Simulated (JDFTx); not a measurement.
An input for a modified build of JDFTx (NaCl(100), linear PCM (GLSSA13), water, 2 M NaF; bohr, hartree) and the course of its log:

```
lattice \
  7.4670725394 0.0000000000 0.0000000000 \
  0.0000000000 7.4670725394 0.0000000000 \
  0.0000000000 0.0000000000 46.1093174409
coords-type Lattice
ion Cl 0.0000000000 0.0000000000 -0.1769005415 0
ion Cl 0.5000000000 0.5000000000 -0.0572554300 0
ion Cl 0.0000000000 0.0000000000 0.0572554300 0
ion Cl 0.5000000000 0.5000000000 0.1769005415 0
ion Na 0.5000000000 0.5000000000 -0.1723299644 0
ion Na 0.0000000000 0.0000000000 -0.0572554300 0
ion Na 0.5000000000 0.5000000000 0.0572554300 0
ion Na 0.0000000000 0.0000000000 0.1723299644 0
ion-species pseudo/cl_pbe_v1.4.upf
ion-species pseudo/na_pbe_v1.5.upf
elec-cutoff 20 100
elec-ex-corr gga-PBE
coulomb-interaction Slab 001
coulomb-truncation-embed 0 0 0
kpoint-folding 4 4 1
elec-smearing Fermi 0.003
elec-n-bands 39
target-mu -0.008820
electronic-scf nIterations 100 energyDiffThreshold 1e-07
fluid LinearPCM
pcm-variant GLSSA13
fluid-solvent H2O
fluid-cation Na+ 2
fluid-anion F- 2
fluid-minimize nIterations 400 knormThreshold 1e-12
wavefunction read f0.wfns
elec-initial-eigenvals f0.eigenvals
elec-initial-fillings read f0.fillings
fluid-initial-state f0.fluidState
dump-name f0_u0.$VAR
dump End State Ecomponents EigStats BandEigs Forces ElecDensity IonicPositions Fillings Kpoints Dtot FluidDebug BoundCharge FluidDensity
```

```
[one cycle in 5 is shown, and the last three; fluid-solver lines are left out]
	FillingsUpdate:  mu: -0.008820000  nElectrons: 64.257394
SCF: Cycle:  0   G: -250.766875464258106   dG: -5.360e-03   |Residual|: 6.670e-03   |deigs|: 3.603e-09
	FillingsUpdate:  mu: -0.008820000  nElectrons: 64.450632
SCF: Cycle:  5   G: -250.774041101803249   dG: -2.371e-03   |Residual|: 1.041e-02   |deigs|: 2.901e-03
	FillingsUpdate:  mu: -0.008820000  nElectrons: 64.528699
SCF: Cycle: 10   G: -250.783732528700227   dG: -3.606e-03   |Residual|: 1.487e-02   |deigs|: 1.731e-03
	FillingsUpdate:  mu: -0.008820000  nElectrons: 65.147970
SCF: Cycle: 15   G: -250.780729494007886   dG: +3.632e-02   |Residual|: 3.031e-02   |deigs|: 7.948e-03
	FillingsUpdate:  mu: -0.008820000  nElectrons: 64.714739
SCF: Cycle: 20   G: -250.794011639954505   dG: -8.209e-04   |Residual|: 2.204e-02   |deigs|: 5.159e-04
	FillingsUpdate:  mu: -0.008820000  nElectrons: 65.253619
SCF: Cycle: 25   G: -250.776553058662159   dG: -1.631e-02   |Residual|: 3.405e-02   |deigs|: 1.532e-03
	FillingsUpdate:  mu: -0.008820000  nElectrons: 65.028661
SCF: Cycle: 30   G: -250.789586932944360   dG: -1.197e-02   |Residual|: 2.746e-02   |deigs|: 1.346e-03
	FillingsUpdate:  mu: -0.008820000  nElectrons: 64.365552
SCF: Cycle: 35   G: -250.772636537165283   dG: +1.388e-02   |Residual|: 7.107e-03   |deigs|: 1.766e-03
	FillingsUpdate:  mu: -0.008820000  nElectrons: 64.709760
SCF: Cycle: 40   G: -250.789711431091860   dG: +2.475e-03   |Residual|: 1.756e-02   |deigs|: 5.052e-04
	FillingsUpdate:  mu: -0.008820000  nElectrons: 64.213117
SCF: Cycle: 45   G: -250.766790053277333   dG: +2.193e-03   |Residual|: 5.180e-03   |deigs|: 1.265e-03
	FillingsUpdate:  mu: -0.008820000  nElectrons: 64.705205
SCF: Cycle: 50   G: -250.783954247216116   dG: -1.437e-02   |Residual|: 1.424e-02   |deigs|: 3.172e-03
	FillingsUpdate:  mu: -0.008820000  nElectrons: 64.154769
SCF: Cycle: 55   G: -250.765613492747946   dG: -4.379e-06   |Residual|: 4.318e-03   |deigs|: 2.896e-04
	FillingsUpdate:  mu: -0.008820000  nElectrons: 64.158392
SCF: Cycle: 60   G: -250.765946314017384   dG: +2.534e-05   |Residual|: 5.036e-03   |deigs|: 3.413e-04
	FillingsUpdate:  mu: -0.008820000  nElectrons: 64.188431
SCF: Cycle: 65   G: -250.766953652151074   dG: +5.481e-04   |Residual|: 4.601e-03   |deigs|: 3.274e-04
	FillingsUpdate:  mu: -0.008820000  nElectrons: 64.218812
SCF: Cycle: 70   G: -250.768027656406503   dG: +8.238e-04   |Residual|: 5.431e-03   |deigs|: 5.127e-04
	FillingsUpdate:  mu: -0.008820000  nElectrons: 64.183364
SCF: Cycle: 75   G: -250.765860854961346   dG: -2.096e-04   |Residual|: 3.683e-03   |deigs|: 3.865e-04
	FillingsUpdate:  mu: -0.008820000  nElectrons: 64.161830
SCF: Cycle: 80   G: -250.765671730663229   dG: -5.913e-04   |Residual|: 4.057e-03   |deigs|: 1.264e-03
	FillingsUpdate:  mu: -0.008820000  nElectrons: 64.189180
SCF: Cycle: 85   G: -250.765380794744061   dG: +1.166e-03   |Residual|: 3.814e-03   |deigs|: 1.658e-03
	FillingsUpdate:  mu: -0.008820000  nElectrons: 64.531737
SCF: Cycle: 90   G: -250.777301097494103   dG: -7.733e-03   |Residual|: 1.138e-02   |deigs|: 1.996e-03
	FillingsUpdate:  mu: -0.008820000  nElectrons: 64.193866
SCF: Cycle: 95   G: -250.766383385154199   dG: +5.201e-04   |Residual|: 3.981e-03   |deigs|: 6.398e-04
	FillingsUpdate:  mu: -0.008820000  nElectrons: 64.190976
SCF: Cycle: 97   G: -250.766069152804334   dG: +4.200e-04   |Residual|: 3.874e-03   |deigs|: 5.077e-04
	FillingsUpdate:  mu: -0.008820000  nElectrons: 64.194340
SCF: Cycle: 98   G: -250.766711955745336   dG: -6.428e-04   |Residual|: 4.177e-03   |deigs|: 8.007e-04
	FillingsUpdate:  mu: -0.008820000  nElectrons: 64.204731
SCF: Cycle: 99   G: -250.767015943771042   dG: -3.040e-04   |Residual|: 4.196e-03   |deigs|: 5.276e-04
SCF: None of the convergence criteria satisfied after 100 iterations.
IonicMinimize: Iter:   0  G: -250.767015943771042  |grad|_K:  0.000e+00
IonicMinimize: Converged (|grad|_K<1.000000e-04).
```

This run gave no converged result. The electronic loop ended without meeting its threshold, so the last energy, electron count and forces aren't results.
